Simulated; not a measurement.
All-electron single point on LiRh

The cell: LiRh in a generated model structure, strained or displaced out of its symmetry, 4 atoms, 13.48 Å³ an atom.

```xyz
4
Lattice="5.0792 -3.9683 -1.4474 1.6185 -1.9477 2.4091 -0.3665 -3.3669 -0.0824" Properties=species:S:1:pos:R:3 pbc="T T T"
Rh    4.2411   -6.9610   -0.4231
Li    6.3349  -10.6026    0.7742
Rh    6.9242   -8.9076   -0.9039
Li    8.8155  -12.4928   -0.0231
```

Method: PBE, scalar-relativistic, point nuclei, basis target 0.25 meV an atom; all-electron full-potential LAPW. Sampling: 1×3×3 Γ-centred k-points, Fermi–Dirac smearing of 0.15 eV. No spin polarisation. The k mesh is very coarse, so the numbers hold for this mesh alone. Atoms are numbered as listed.

Task: What forces and stress does this run give?

Result: 
```
atom  Fx (eV/Å)  Fy (eV/Å)  Fz (eV/Å)
 Rh1      0.438      0.171      1.650
 Li2      0.003     -0.129     -1.413
 Rh3      0.107      0.191      0.798
 Li4     -0.548     -0.233     -1.035
```

Pressure 1.90 GPa; stress xx yy zz yz xz xy (GPa, compression positive): -4.30 9.27 0.72 0.30 2.94 1.24.

Run time: the PBE single point behind this (4 atoms in its input) took 13 s of wall time on one thread (processor not recorded). Launch command: `dft run in.yaml --backend cpu --pin off --plain --threads 1 --events-out e.ndjson --runs-dir o`. The host was shared, so the time is rough. The program was a development build.
